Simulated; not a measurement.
## Computed properties of Li$_{2}$NiO$_{2}$

Li₂NiO₂:
```yaml
crystal:
  lattice:
    - [3.13556, 0.00000, 0.00000]
    - [-1.56778, 2.71547, 0.00000]
    - [0.00000, 0.00000, 5.02950]
  atoms:
    - { symbol: Li, position: [0.33333, 0.66667, 0.85155] }
    - { symbol: Li, position: [0.66667, 0.33333, 0.14845] }
    - { symbol: Ni, position: [0.00000, 0.00000, 0.50000] }
    - { symbol: O, position: [0.66667, 0.33333, 0.73323] }
    - { symbol: O, position: [0.33333, 0.66667, 0.26677] }
```
The run is spin-polarised; directions of the spins, atom by atom: 0 0 ↑ 0 0.

Space group P-3m1 (No. 164); conventional cell a = 3.1356 Å, b = 3.1356 Å, c = 5.0295 Å, α = 90.00°, β = 90.00°, γ = 120.00°.

Method: PBE in a plane-wave PAW code. Structure relaxed to zero pressure with the same functional. Other levels are named where they apply.

**Cell and energy**

- Volume per atom: 8.56 Å³
- Density: 4.05 g/cm³
- Formation energy from the elements (no fitted shifts): -1.34 eV/atom

**Electronic structure**

* **Band gap**: 1.36 eV (smallest direct gap 1.36 eV)
* **Valence-band maximum**: off the standard path, at k = (0.000, 0.250, -0.365) in fractions of the reciprocal vectors
* **Conduction-band minimum**: off the standard path, at k = (0.000, 0.271, -0.375) in fractions of the reciprocal vectors

**Magnetism**

- Magnetic order = ferromagnetic
- Net moment = 0.40 μB per atom

**Mechanics**

Bulk modulus (Birch–Murnaghan fit): 107 GPa
Pressure derivative B′: 6.0

The workflow started from a Materials Project entry (that database holds measured and hypothetical structures alike); the Crystallography Open Database copy checked does not list it. COD files the formula under space group No. 71. Whether it is the stable phase at ambient conditions was not checked. Symmetry was held in the PBE relaxation; whether a distortion lowers the energy is not shown. The final state is ferromagnetic, chosen from 5 collinear starts compared on coarse meshes (ties went to the first, and starts can fall back to one state), not a proven ground state. No Hubbard U is applied. The references are the lowest solids computed at this level, not always the standard phases (solids in place of the gases).

Potentials: the later of the program's two PAW sets.
